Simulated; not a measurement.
Data:

CaO:
```cif
data_CaO
_chemical_formula_sum 'Ca1 O1'
_space_group_name_H-M_alt 'P 1'
_space_group_IT_number 1
_cell_length_a 3.66259
_cell_length_b 3.66259
_cell_length_c 3.66259
_cell_angle_alpha 60.000
_cell_angle_beta 60.000
_cell_angle_gamma 60.000
loop_
_space_group_symop_operation_xyz
  'x, y, z'
loop_
_atom_site_label
_atom_site_type_symbol
_atom_site_fract_x
_atom_site_fract_y
_atom_site_fract_z
_atom_site_occupancy
Ca1 Ca 0.00000 0.00000 0.00000 1
O1 O 0.25000 0.25000 0.25000 1
```

This is the PBEsol-relaxed structure.

**Question.** All from PBEsol (plane waves, PAW), unless another level is named. Estimate the Born charges (a third of the trace)?

**Answer.** Ca +2.09, O -2.09 e.

**Question.** What about the electronic dielectric constant ε∞ (DFPT)?

**Answer.** 3.34.

**Question.** Give the largest static χ(2) component.

**Answer.** 16 pm/V.

**Question.** What about the static dielectric constant ε0 (ions relaxed, cell fixed)?

**Answer.** 7.08.

Space group F-43m (zinc blende). The start of the workflow was typed in or built on a structure type; neither database checked (COD, Materials Project) lists it. It is not the phase usual at ambient conditions (space group No. 225). The cell was relaxed with PBEsol under the symmetry of its start; phonons on a q-mesh show no instability.

Potentials: the later of the program's two PAW sets.
